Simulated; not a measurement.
# Alloying Si2Mo with C

Theory: DFT PBEsol, scalar-relativistic, plane waves, PAW. (420 eV cutoff, 10×10×10 k-mesh, Gaussian smearing of 0.10 eV, no spin polarisation)

The relaxed crystal:

```
Si Mo
1.0
    -3.19007   -3.19007    0.00000
    -1.59504   -1.59504    3.91069
    -6.38014    3.19007    0.00000
Si Mo
6 3
Direct
  0.33161 0.67012 0.66667
  0.99827 0.67012 0.33333
  0.66494 0.67012 0.00000
  0.00173 0.32988 0.66667
  0.66839 0.32988 0.33333
  0.33506 0.32988 0.00000
  0.66667 0.00000 0.66667
  0.33333 0.00000 0.33333
  0.00000 0.00000 0.00000
```

C takes some of the 6 Si sites (atoms counted from 1 in the order above); cell and atoms are relaxed within the symmetry of each ordered start. The mixing energy is per mixed site over the two end members in this structure and cell, which needn't be the stable phases, so a gain doesn't show that the mixture is stable. These are small ordered cells, not random alloys.

Q: Give the relaxed cell with C on sites 2.

A:
```xyz
9
Lattice="-3.0904 -3.0904 0.0000 -1.5452 -1.5452 3.9929 -6.2184 3.1280 0.0000" Properties=species:S:1:pos:R:3 pbc="T T T"
Si   -6.2299    0.0492    2.5735
C    -6.1933   -3.0778    3.2894
Si   -9.2847    0.0136    2.5735
Si   -4.6016    1.5112    1.2738
Si   -4.6481   -1.5326    1.3465
Si   -7.8226    1.6419    1.2738
Mo   -6.1748   -0.0060   -0.0876
Mo   -3.1029    0.0125   -0.1767
Mo   -9.3398    0.0687   -0.0876
```
Mixing energy 225.3 meV/site, space group Fmm2 (42).

Cost: 3 runs of about 31 core-minutes in all, on Intel Xeon Processor @ 2.50GHz (Skylake/Cascade Lake) (shared hosts).